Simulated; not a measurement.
**Relaxing an invented LuP structure**

Computed with DFT PBE, scalar-relativistic, plane waves, PAW. Cutoff 420 eV, Gaussian smearing, Γ-centred meshes. Cell and atoms relax first on a coarse mesh and then on a finer one. In between, the cell is made exact in the group found at 0.06 Å. In metals the finer mesh still leaves noise of several meV/atom or more. The steps can't lower the symmetry of their start. No spin polarisation.

The cell of LuP is invented: random cell by space group and Wyckoff sites (P-6m2, No. 187). Lengths were set from tabulated atomic sizes, so they are only a guess.

```cif
data_structure
_symmetry_space_group_name_H-M 'P-6m2'
_symmetry_Int_Tables_number 187
_cell_length_a 3.1504
_cell_length_b 3.1504
_cell_length_c 6.0687
_cell_angle_alpha 90.000
_cell_angle_beta 90.000
_cell_angle_gamma 120.000
_cell_volume 52.16
loop_
_atom_site_label
_atom_site_type_symbol
_atom_site_symmetry_multiplicity
_atom_site_Wyckoff_symbol
_atom_site_fract_x
_atom_site_fract_y
_atom_site_fract_z
_atom_site_occupancy
Lu1 Lu 1 b 0.00000 0.00000 0.50000 1
P1 P 1 c 0.33333 0.66667 0.00000 1
```

The zero of energy is the elements' standard structures at the same level; no fitted shifts are applied. The references include black phosphorus.

Task: What does it relax into?

Result: The symmetry stays P-6m2 (No. 187). The end has the tungsten carbide type. The volume per atom shrinks by 15.8 %, from 26.1 to 22.0 Å³. The shortest distance goes from 3.15 Å (Lu–Lu and P–P) to 2.81 Å (Lu–P). The ratio c/a of the conventional cell changes by a factor of 0.47. The energy falls by about 1.7 eV/atom (the start's value is from the coarse mesh). Conventional cell: a = 3.817 Å, c = 3.480 Å. Lu has 6 P at 2.81 Å; around P lie 6 Lu at 2.81 Å.

```cif
data_structure
_symmetry_space_group_name_H-M 'P-6m2'
_symmetry_Int_Tables_number 187
_cell_length_a 3.8170
_cell_length_b 3.8170
_cell_length_c 3.4803
_cell_angle_alpha 90.000
_cell_angle_beta 90.000
_cell_angle_gamma 120.000
_cell_volume 43.91
loop_
_atom_site_label
_atom_site_type_symbol
_atom_site_symmetry_multiplicity
_atom_site_Wyckoff_symbol
_atom_site_fract_x
_atom_site_fract_y
_atom_site_fract_z
_atom_site_occupancy
Lu1 Lu 1 b 0.00000 0.00000 0.50000 1
P1 P 1 c 0.33333 0.66667 0.00000 1
```

Task: How does it come out in energy, and is it a metal?

Result: The formation energy is −1.23 eV/atom and the gap on the 18×18×16 mesh of the 2-atom cell is 0 eV (the bands overlap slightly).

The last run used Gaussian smearing of 0.10 eV. The zero gap may come from the functional, which often closes small gaps, or the cell may be a true semimetal. The reference form of P is held partly by dispersion forces, which this level lacks. A structure relaxed within its symmetry needn't be a true minimum. In all, the 4 runs took 3.8 min on 1 thread of Arm Neoverse V1, with other jobs on the host. Another cell of LuP relaxed alike, in Fm-3m, lies 0.35 eV/atom lower, so this cell isn't the stable form at this level.
